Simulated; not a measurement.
A comparison from first-principles data. The energy that a pulse needs to warm a small volume, and the thermal time constant, scale with heat capacity per volume.

The reference row is sapphire. A cube of 20 nm edge is warmed by 50 K from 300 K, with the heat capacity held at its 300 K value. All rows have a gap.

Levels of theory: C_V, highest phonon, zero-point energy, vibrational entropy: PBE, harmonic phonons over the whole zone; volume per atom: PBE, relaxed cell. The D3 dispersion term is added in values of the rows WS2, WSe2, MoS2, GaS, HfS2.

Runs started from generated or typed cells of the structure named: ZnSe. Spin–orbit coupling is left out unless named.

```tsv
crystal	C_V at 300 K (J/(K·mol of atoms))	V (Å³/atom)	highest phonon (cm⁻¹)	zero-point energy (meV/atom)	vibrational entropy at 300 K (J/(K·mol of atoms))
WS2 (P6₃/mmc)	21.1	17.43	438	52	22.6
sapphire (α-Al2O3), reference	16.4	8.76	862	88	11.2
WSe2 (P6₃/mmc)	23.1	19.84	306	35	30.8
4H-ZnS	22.7	20.17	327	38	30.4
MoS2 (P6₃/mmc)	20.9	17.31	469	55	20.9
GaS (P6₃/mmc)	22.5	21.56	367	40	29.5
ZnSe (zinc blende)	23.8	23.55	235	27	37.4
HfS2 (CdI2 type)	22.6	21.65	340	39	30.3
```

Working rules: share of the Dulong–Petit value = C_V/24.94; C per volume = C_V/(0.6022 V); energy = C per volume × edge³ × ΔT, with 1 nm³ = 10⁻²¹ cm³.

### Question
Compute share of 3R, heat capacity per volume and energy for GaS, showing the steps.

### Answer

- share of 3R: 100 × 22.5/24.94 = 90 %
- heat capacity per volume: 22.5/(0.6022 × 21.56) = 1.733 J/(K·cm³)
- energy: 1.733 × 20³ × 50 × 10⁻⁶ = 0.69 fJ

### Question
Rank all rows by heat capacity per volume, lowest first.

### Answer
The same steps for every row:

```csv
crystal,share of 3R (%),C per volume (J/(K·cm³)),energy (fJ)
WS2 (P6₃/mmc),85,2.010,0.80
"sapphire (α-Al2O3), reference",66,3.109,1.2
WSe2 (P6₃/mmc),93,1.933,0.77
4H-ZnS,91,1.869,0.75
MoS2 (P6₃/mmc),84,2.005,0.80
GaS (P6₃/mmc),90,1.733,0.69
ZnSe (zinc blende),95,1.678,0.67
HfS2 (CdI2 type),91,1.733,0.69
```

Ranking by heat capacity per volume, lowest first: ZnSe (1.678 ± 0.090) ≈ GaS (1.733 ± 0.093) ≈ HfS2 (1.733 ± 0.093) ≈ 4H-ZnS (1.869 ± 0.10) ≈ WSe2 (1.933 ± 0.10) ≈ MoS2 (2.005 ± 0.11) ≈ WS2 (2.010 ± 0.11), sapphire (3.109 ± 0.17). The ± follows from allowances picked for this note (C_V 2 %, volume per atom 4 %, 3 % for the model), carried to first order and added in quadrature; ≈ joins neighbours closer than their two ± added in quadrature. At the edge of that rule, so that a last digit could turn the call: 4H-ZnS and HfS2. 7 of the 7 others clearly beat the reference on this figure.

### Question
How does share of 3R vary with zero-point energy across these crystals?

### Answer
Share of 3R falls with zero-point energy in these rows (rank correlation −0.99 over 8 rows). The usual reason: stiff, high-frequency modes are frozen out at room temperature.

Constant-volume harmonic values; C_P is higher, by little in stiff crystals and by several percent in soft ones. Where several phases of a formula are at hand, those over 0.1 eV/atom above the lowest were not drawn (by r²SCAN where it compared them, else by the largest value; a layered or molecular lowest phase counts only with a dispersion term); other phases could lie lower still. Rows were sampled with a lean to familiar crystals, related or not, whatever their agreement with measurement; tables with many equal figures were not kept. Limits of the draw: crystals with a gap; no unfamiliar magnets, and cubic perovskites only if shown or known to be stable. As a rule kept out of such tables: 4f compounds, open-shell compounds run without a Hubbard term, cells found unstable in the tests at hand, cells close to a higher symmetry, and runs set to a pressure or over 12 % in volume from the crystal's fullest run.
